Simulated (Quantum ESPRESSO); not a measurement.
```
Cd2TeSe
1.0
    4.45345     0.00000     0.00000
    0.00000     4.45345     0.00000
    0.00000     0.00000     6.26273
Se Cd Te
1 2 1
Cartesian
  2.22672   2.22672   0.00000
  2.22672   0.00000   4.80605
  0.00000   2.22672   1.45667
  0.00000   0.00000   3.13136
```

Cell and atoms were relaxed with PBEsol from Materials Project entry mp-1226952, within its symmetry.

Problem. What does PBE (pw.x of Quantum ESPRESSO, ONCV potentials, without SOC) give for the electronic structure near the Fermi level?

Solution. The PBE gap is direct, 0.52 eV at Γ. Spin-orbit coupling is left out, which matters for elements this heavy: edges can move by tenths of an eV.

The structure is a Materials Project entry; no match was found in the copy of COD used, and its stability was not checked.
